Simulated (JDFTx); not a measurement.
An input for JDFTx (a modified build) (YSi(001), linear PCM (GLSSA13), water, 1 M NaCl; bohr, hartree) and the course of its log:

```
lattice \
  8.1005000058 -4.0502500029 0.0000000000 \
  0.0000000000 9.9848876541 0.0000000000 \
  0.0000000000 0.0000000000 48.3769887904
coords-type Lattice
ion Si 0.5608846386 0.1217692772 -0.1884012325 0
ion Si 0.4244800000 0.8489600000 -0.1123139650 0
ion Si 0.5755200000 0.1510400000 -0.0374379880 0
ion Si 0.4244800000 0.8489600000 0.0374379880 0
ion Si 0.5755200000 0.1510400000 0.1123139650 0
ion Si 0.4391153614 0.8782307228 0.1884012325 0
ion Y 0.8648903834 0.7297807667 -0.1875334489 0
ion Y 0.1406300000 0.2812600000 -0.1123139650 0
ion Y 0.8593700000 0.7187400000 -0.0374379880 0
ion Y 0.1406300000 0.2812600000 0.0374379880 0
ion Y 0.8593700000 0.7187400000 0.1123139650 0
ion Y 0.1351096166 0.2702192333 0.1875334489 0
ion-species pseudo/si_pbe_v1.upf
ion-species pseudo/y_pbe_v1.4.upf
elec-cutoff 20 100
elec-ex-corr gga-PBE
coulomb-interaction Slab 001
coulomb-truncation-embed 0 0 0
kpoint-folding 6 6 1
elec-smearing Fermi 0.01
elec-n-bands 62
electronic-scf nIterations 100 energyDiffThreshold 1e-08
fluid LinearPCM
pcm-variant GLSSA13
fluid-solvent H2O
fluid-cation Na+ 1
fluid-anion Cl- 1
fluid-minimize nIterations 400 knormThreshold 1e-12
wavefunction read vac.wfns
elec-initial-eigenvals vac.eigenvals
dump-name f0.$VAR
dump End State Ecomponents EigStats BandEigs Forces ElecDensity IonicPositions Fillings Kpoints Dtot FluidDebug BoundCharge FluidDensity
```

```
[one cycle in 5 is shown, and the last three; fluid-solver lines are left out]
	FillingsUpdate:  mu: -0.096669890  nElectrons: 90.000000
SCF: Cycle:  0   F: -255.282190609627008   dF: -1.227e-02   |Residual|: 2.449e-02   |deigs|: 2.715e-03
	FillingsUpdate:  mu: -0.058946917  nElectrons: 90.000000
SCF: Cycle:  5   F: -255.294269917682726   dF: -9.686e-06   |Residual|: 6.414e-03   |deigs|: 4.607e-04
	FillingsUpdate:  mu: -0.051483431  nElectrons: 90.000000
SCF: Cycle: 10   F: -255.296607550787542   dF: -3.127e-04   |Residual|: 2.976e-03   |deigs|: 1.848e-03
	FillingsUpdate:  mu: -0.050004891  nElectrons: 90.000000
SCF: Cycle: 15   F: -255.297292581591535   dF: -1.972e-04   |Residual|: 1.659e-03   |deigs|: 2.431e-03
	FillingsUpdate:  mu: -0.053171916  nElectrons: 90.000000
SCF: Cycle: 20   F: -255.297341662562758   dF: +1.133e-05   |Residual|: 1.481e-03   |deigs|: 1.211e-04
	FillingsUpdate:  mu: -0.049286155  nElectrons: 90.000000
SCF: Cycle: 25   F: -255.297522925381344   dF: +4.782e-06   |Residual|: 1.022e-03   |deigs|: 8.845e-05
	FillingsUpdate:  mu: -0.048637869  nElectrons: 90.000000
SCF: Cycle: 30   F: -255.297461565785824   dF: +2.737e-04   |Residual|: 9.939e-04   |deigs|: 3.586e-03
	FillingsUpdate:  mu: -0.052138730  nElectrons: 90.000000
SCF: Cycle: 35   F: -255.297813016193174   dF: +8.067e-05   |Residual|: 9.892e-04   |deigs|: 8.769e-04
	FillingsUpdate:  mu: -0.048940862  nElectrons: 90.000000
SCF: Cycle: 40   F: -255.297454146989736   dF: -1.381e-05   |Residual|: 8.133e-04   |deigs|: 1.173e-04
	FillingsUpdate:  mu: -0.051268559  nElectrons: 90.000000
SCF: Cycle: 45   F: -255.297746587877157   dF: +2.383e-05   |Residual|: 9.399e-04   |deigs|: 3.549e-04
	FillingsUpdate:  mu: -0.048268080  nElectrons: 90.000000
SCF: Cycle: 50   F: -255.297417265971404   dF: +1.246e-04   |Residual|: 9.556e-04   |deigs|: 1.400e-03
	FillingsUpdate:  mu: -0.048789663  nElectrons: 90.000000
SCF: Cycle: 55   F: -255.297470549936776   dF: +1.422e-04   |Residual|: 8.168e-04   |deigs|: 1.656e-03
	FillingsUpdate:  mu: -0.050081357  nElectrons: 90.000000
SCF: Cycle: 60   F: -255.297612787905280   dF: +1.112e-04   |Residual|: 6.079e-04   |deigs|: 1.315e-03
	FillingsUpdate:  mu: -0.047068824  nElectrons: 90.000000
SCF: Cycle: 65   F: -255.297301317222292   dF: +1.141e-04   |Residual|: 1.350e-03   |deigs|: 9.566e-04
	FillingsUpdate:  mu: -0.051685461  nElectrons: 90.000000
SCF: Cycle: 70   F: -255.297789411386503   dF: -2.435e-04   |Residual|: 9.230e-04   |deigs|: 2.659e-03
	FillingsUpdate:  mu: -0.051201801  nElectrons: 90.000000
SCF: Cycle: 75   F: -255.297740558153379   dF: -1.408e-05   |Residual|: 6.867e-04   |deigs|: 1.409e-04
	FillingsUpdate:  mu: -0.048963018  nElectrons: 90.000000
SCF: Cycle: 80   F: -255.297508900713382   dF: -1.627e-04   |Residual|: 9.307e-04   |deigs|: 1.696e-03
	FillingsUpdate:  mu: -0.051527591  nElectrons: 90.000000
SCF: Cycle: 85   F: -255.297788815032959   dF: +5.776e-05   |Residual|: 8.558e-04   |deigs|: 6.937e-04
	FillingsUpdate:  mu: -0.048406956  nElectrons: 90.000000
SCF: Cycle: 90   F: -255.297472287150924   dF: +3.278e-04   |Residual|: 9.567e-04   |deigs|: 3.736e-03
	FillingsUpdate:  mu: -0.050343461  nElectrons: 90.000000
SCF: Cycle: 95   F: -255.297645286714641   dF: +3.277e-05   |Residual|: 6.056e-04   |deigs|: 4.033e-04
	FillingsUpdate:  mu: -0.051498044  nElectrons: 90.000000
SCF: Cycle: 97   F: -255.297794373376149   dF: -2.210e-04   |Residual|: 1.105e-03   |deigs|: 2.414e-03
	FillingsUpdate:  mu: -0.050611171  nElectrons: 90.000000
SCF: Cycle: 98   F: -255.297678090445800   dF: +1.163e-04   |Residual|: 5.848e-04   |deigs|: 1.271e-03
	FillingsUpdate:  mu: -0.049573901  nElectrons: 90.000000
SCF: Cycle: 99   F: -255.297580914848368   dF: +9.718e-05   |Residual|: 6.843e-04   |deigs|: 1.185e-03
SCF: None of the convergence criteria satisfied after 100 iterations.
IonicMinimize: Iter:   0  F: -255.297580914848368  |grad|_K:  0.000e+00
IonicMinimize: Converged (|grad|_K<1.000000e-04).
```

This run gave no converged result. The electronic loop ended without meeting its threshold, so the last energy, levels and forces aren't results.
